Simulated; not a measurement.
According to the unnamed program at the PBE level (PAW), K$_{2}$Te in the anti-fluorite structure (Fm-3m) relaxes to a = 8.231 Å. K has 4 nearest neighbours from 3.56 Å (tetrahedral); Te has 8 nearest neighbours from 3.56 Å (cubic). Against the elements it lies at -1.03 eV/atom, with no fitted shifts.

It is gapped at this level: 2.14 eV (indirect). The valence maximum lies at L and the conduction minimum at Γ.

The first step of the workflow began from a Materials Project structure, measured or hypothetical; the Crystallography Open Database files this formula in space group No. 225, but the cells were not matched. Its standing as an ambient phase is unchecked. The PBE relaxation kept the symmetry of its start; its stability against distortions is not shown here. The references are the lowest solids computed at this level, not always the standard phases. Spin–orbit coupling is left out wherever it is not named.

Potentials: the later of the program's two PAW sets.
